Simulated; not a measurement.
A run. Input:

Input:
```yaml
crystal:
  lattice:
    - [6.4340768998, 0.0, 0.0]
    - [0.0, 3.8025841244, 0.0]
    - [0.0, 0.0, 7.394460356]
  atoms:
    - { symbol: Ta, position: [0.5256363655, 0.25, 0.8380282314] }
    - { symbol: Ta, position: [0.4743636345, 0.75, 0.1619717686] }
    - { symbol: Ta, position: [0.9743636345, 0.75, 0.3380282314] }
    - { symbol: Ta, position: [0.0256363655, 0.25, 0.6619717686] }
    - { symbol: Si, position: [0.7705866742, 0.25, 0.1260022038] }
    - { symbol: Si, position: [0.2294133258, 0.75, 0.8739977962] }
    - { symbol: Si, position: [0.7294133258, 0.75, 0.6260022038] }
    - { symbol: Si, position: [0.2705866742, 0.25, 0.3739977962] }
    - { symbol: Pt, position: [0.6525099456, 0.25, 0.4312358251] }
    - { symbol: Pt, position: [0.3474900544, 0.75, 0.5687641749] }
    - { symbol: Pt, position: [0.8474900544, 0.75, 0.9312358251] }
    - { symbol: Pt, position: [0.1525099456, 0.25, 0.0687641749] }
kpoints:
  mp_grid: { grid: [7, 11, 6] }
  band_path:
    path:
      - [[0.0, 0.0, 0.0], [0.5, 0.0, 0.0], [0.5, 0.5, 0.0], [0.0, 0.5, 0.0], [0.0, 0.0, 0.0], [0.0, 0.0, 0.5], [0.5, 0.0, 0.5], [0.5, 0.5, 0.5], [0.0, 0.5, 0.5], [0.0, 0.0, 0.5]]  # Γ-X-S-Y-Γ-Z-U-R-T-Z
      - [[0.5, 0.0, 0.0], [0.5, 0.0, 0.5]]  # X-U
      - [[0.0, 0.5, 0.0], [0.0, 0.5, 0.5]]  # Y-T
      - [[0.5, 0.5, 0.0], [0.5, 0.5, 0.5]]  # S-R
    npoints: 9
hamiltonian:
  xc: r2scan
  pseudopotentials: { kind: paw }
scf:
  n_extra_bands: 24
  convergence: { dr2_threshold: 0.0000000001 }
  occupations: { method: gaussian, width: 0.05 }
checkpoint: { write: metal.run }
output:
  forces: true
  stress: true
  eigenvalues: true
  cutoff_correction: 700 eV
  dos:
    e_range: [-15.0, 12.0]
    de: 0.05
    nscf_kmesh: { grid: [10, 16, 9] }
    projected: { site_lists: { cell: [Pt, Si, Ta] } }
```

Output (shortened):

```
Pseudopotential: Ta, paw, valence charge 13
Pseudopotential: Si, paw, valence charge 4
Pseudopotential: Pt, paw, valence charge 18
Functional definition: r2SCAN
Crystal: 12 atoms, lattice volume = 180.914 Å³
Basis set: ecut = 500 eV, 4585 PW (Γ), exchange–correlation on 192×120×216 points (64 copies of the dense FFT grid, shifted against one another)
Bands: 94, of which v1, the nominal top of the filled ones, is band 70 counted from 1 (69 counted from 0)
Symmetry: 8 space group operations
Space group: Pnma (ITA 62), of the structure as read, at distance tolerance 5.7e-5 Å
k-points: 96 of 462
SCF iter   1: F=—  HF=-92489.665279 eV  |F-HF|=—  |Δ(HF+E_count)|=         —  Δρ=1.28e-2  dr2=4.15e-1  dr2_τ=2.24e-1  ethr=1.77e-3  ⟨swp⟩=6.0  Hψ=34884  notcnv=0  defer=78
preconditioner: auto → Kerker (q_TF=auto, 2.614 Å⁻¹)
SCF iter   2: F=—  HF=-92489.753385 eV  |F-HF|=—  |Δ(HF+E_count)|=   8.81e-2  Δρ=5.25e-3  dr2=3.84e-2  dr2_τ=1.44e-2  ethr=2.96e-4  ⟨swp⟩=2.2  Hψ=13593  notcnv=0  defer=1577
SCF iter   3: F=—  HF=-92489.759089 eV  |F-HF|=—  |Δ(HF+E_count)|=   5.70e-3  Δρ=2.62e-3  dr2=8.54e-3  dr2_τ=2.44e-4  ethr=2.74e-5  ⟨swp⟩=2.0  Hψ=10919  notcnv=0  defer=1577
SCF iter   4: F=—  HF=-92489.760299 eV  |F-HF|=—  |Δ(HF+E_count)|=   1.21e-3  Δρ=3.91e-4  dr2=2.19e-4  dr2_τ=5.69e-5  ethr=6.10e-6  ⟨swp⟩=2.0  Hψ=11097  notcnv=0  defer=1577
SCF iter   5: F=—  HF=-92489.760394 eV  |F-HF|=—  |Δ(HF+E_count)|=   9.44e-5  Δρ=1.10e-4  dr2=2.47e-5  dr2_τ=3.79e-6  ethr=1.56e-7  ⟨swp⟩=2.0  Hψ=11102  notcnv=0  defer=1577
SCF iter   6: F=—  HF=-92489.760415 eV  |F-HF|=—  |Δ(HF+E_count)|=   2.16e-5  Δρ=2.61e-5  dr2=1.85e-6  dr2_τ=1.05e-7  ethr=1.76e-8  ⟨swp⟩=2.0  Hψ=11109  notcnv=0  defer=1577
SCF iter   7: F=—  HF=-92489.760887 eV  |F-HF|=—  |Δ(HF+E_count)|=   4.72e-4  Δρ=7.72e-6  dr2=1.36e-7  dr2_τ=3.60e-9  ethr=1.32e-9  ⟨swp⟩=2.0  Hψ=11098  notcnv=0  defer=1577
SCF iter   8: F=—  HF=-92489.760887 eV  |F-HF|=—  |Δ(HF+E_count)|=   1.45e-7  Δρ=1.89e-6  dr2=7.82e-9  dr2_τ=3.86e-10  ethr=9.73e-11  ⟨swp⟩=2.0  Hψ=12283  notcnv=0  defer=1577
SCF iter  10: F=-92489.760887 eV  HF=-92489.760887 eV  |F-HF|=2.91e-11  |Δ(HF+E_count)|=  1.46e-10  Δρ=1.14e-7  dr2=2.99e-11  dr2_τ=5.72e-13  ethr=1.00e-12  ⟨swp⟩=9.9  Hψ=39723  notcnv=0
SCF 1 converged in 10 iterations: F = -92489.760887 eV  dr2 = 2.99e-11
NSCF: frozen V_eff on 112 k-points
NSCF: frozen V_eff on 270 k-points
SCF converged after 10 iterations
Free energy (F): -92489.760887 eV
Harris-Foulkes:  -92489.760887 eV  (|F-HF|=2.91e-11)
Internal energy: -92489.751990 eV  (E = F + TS)
E sigma→0 (E₀):  -92489.756439 eV
Entropy (-TS):   -0.008897 eV (-0.741 meV/atom)
Estimated correction to a cutoff of 700 eV: -0.021167 eV
Fermi energy:    19.469130 eV
--- Per-component energies (eV) ---
  E_band       = -1241.431702
  E_kinetic    = 4206.476624
  E_local      = -10237.126015  (includes V_loc(G=0)·N_el)
  E_nonlocal   = 949.729040
  E_hartree    = 3921.583553
  E_xc         = -2039.914652
  E_vxc        = -2463.488655  (∫ρ·V_xc dr)
  E_paw        = -73687.756790  (= ΣΔE_a)
  E_vpaw       = -1681.911718  (= ΣTr[D̂ρ^β])
  E_aug_tail   = 0.000948  (compensation charges beyond the density's cutoff)
  E_vtau       = 141.720690  (kinetic-family band-sum trace: ∫τ·v_τ [+ j·A + Jᵃ·Aᵃ] dr)
  E_ewald      = -15598.487867
  E_core_change = -4.256831  (= ΣΔE_core)
  E_smearing   = -0.008897  (= −TS)
  E_closure    = 0.000000  (closes the sum)
  Σ components = -92489.760887   (vs F -92489.760887, Δ=0.00e0)
  [band-id]    e_kinetic+e_local+e_nonlocal+2·e_hartree+e_vxc+e_vpaw+e_augmentation_tail+e_vtau = -1241.431980   (vs E_band -1241.431702, Δ=-2.78e-4)
--- Forces (eV/Å), atoms counted from 1 ---
  atom   1  Ta     0.00032529     0.00000000     0.00011412
  atom   2  Ta    -0.00032529     0.00000000    -0.00011412
  atom   3  Ta    -0.00032529     0.00000000     0.00011412
  atom   4  Ta     0.00032529     0.00000000    -0.00011412
  atom   5  Si    -0.00040126     0.00000000    -0.00162647
  atom   6  Si     0.00040126     0.00000000     0.00162647
  atom   7  Si     0.00040126     0.00000000    -0.00162647
  atom   8  Si    -0.00040126     0.00000000     0.00162647
  atom   9  Pt     0.00064624     0.00000000     0.00145446
  atom  10  Pt    -0.00064624     0.00000000    -0.00145446
  atom  11  Pt    -0.00064624     0.00000000     0.00145446
  atom  12  Pt     0.00064624     0.00000000    -0.00145446
  max |Σ_I F_I| component: 1.43e-17 eV/Å
--- Stress (GPa, compression-positive) ---
       -0.000407       0.000000       0.000000
        0.000000      -0.008070       0.000000
        0.000000       0.000000      -0.005403
  P = ⅓ Tr σ = -0.0046 GPa (-0.046 kbar)
--- Band table (eV; the first three rows and the last of 96) ---
  k-point 0: bands = ["-82.2754", "-82.2753", "-82.2692", "-82.2692", "-50.9064", "-50.9024", "-50.8847", "-50.8806", "-35.9879", "-35.9864", "-35.9842", "-35.9821", "-35.9090", "-35.9089", "-35.9053", "-35.9049", "-35.8452", "-35.8452", "-35.8441", …
  k-point 1: bands = ["-82.2754", "-82.2753", "-82.2692", "-82.2692", "-50.9062", "-50.9027", "-50.8844", "-50.8808", "-35.9878", "-35.9865", "-35.9840", "-35.9823", "-35.9090", "-35.9089", "-35.9053", "-35.9049", "-35.8452", "-35.8452", "-35.8440", …
  k-point 2: bands = ["-82.2754", "-82.2753", "-82.2692", "-82.2692", "-50.9056", "-50.9036", "-50.8835", "-50.8814", "-35.9876", "-35.9868", "-35.9836", "-35.9826", "-35.9090", "-35.9089", "-35.9052", "-35.9050", "-35.8452", "-35.8452", "-35.8438", …
  k-point 95: bands = ["-82.2726", "-82.2726", "-82.2718", "-82.2718", "-50.8941", "-50.8941", "-50.8909", "-50.8909", "-35.9846", "-35.9846", "-35.9839", "-35.9839", "-35.9183", "-35.9183", "-35.9177", "-35.9177", "-35.8404", "-35.8404", "-35.8392", …
```

Cost: about 12 core-minutes (a rough figure) on shared cores.

The workflow started from a Materials Project entry (that database holds measured and hypothetical structures alike); the Crystallography Open Database copy checked does not list it. Its standing as an ambient phase is unchecked. The cell was relaxed with r²SCAN under the symmetry of its start; its stability against distortions is not shown here. No spin polarisation was allowed. Spin–orbit coupling is left out wherever it is not named.

Potentials: the later of the program's two PAW sets.

The program is a plane-wave DFT code.
